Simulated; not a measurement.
A starting guess for SiGeC2:

```yaml
crystal:
  lattice:
    - [3.15370, 0.00000, 0.00000]
    - [0.00000, 3.15370, 0.00000]
    - [0.00000, 0.00000, 4.46000]
  atoms:
    - { symbol: Si, position: [0.00000, 0.00000, 0.00000] }
    - { symbol: C, position: [0.50000, 0.00000, 0.25000] }
    - { symbol: Ge, position: [0.50000, 0.50000, 0.50000] }
    - { symbol: C, position: [0.00000, 0.50000, 0.75000] }
```

Question: What pressure and largest force component does r²SCAN (plane waves, PAW) find here?

Answer: 0.8 GPa and 1.73 eV/Å.

Question: Cell and atoms are relaxed under the start's symmetry. What changes?

Answer: The volume grows by 0.1 % and the energy changes by -26 meV/atom; space group P-4m2. Structure at the end of this first relaxation, on a coarse k-mesh:
```yaml
crystal:
  lattice:
    - [3.15623, 0.00000, 0.00000]
    - [0.00000, 3.15623, 0.00000]
    - [0.00000, 0.00000, 4.45624]
  atoms:
    - { symbol: Si, position: [0.00000, 0.00000, 0.00000] }
    - { symbol: C, position: [0.50000, 0.00000, 0.23628] }
    - { symbol: Ge, position: [0.50000, 0.50000, 0.50000] }
    - { symbol: C, position: [0.00000, 0.50000, 0.76372] }
```

The start of the workflow was typed in or built on a structure type; neither database checked (COD, Materials Project) lists it. Its standing as an ambient phase is unchecked. The cell was relaxed with r²SCAN under the symmetry of its start; whether a distortion lowers the energy is not shown.

Potentials: the earlier of the program's two PAW sets. The files were generated under PBE; for other functionals the program regenerates the frozen cores, and for LDA and PBEsol the local potential too.
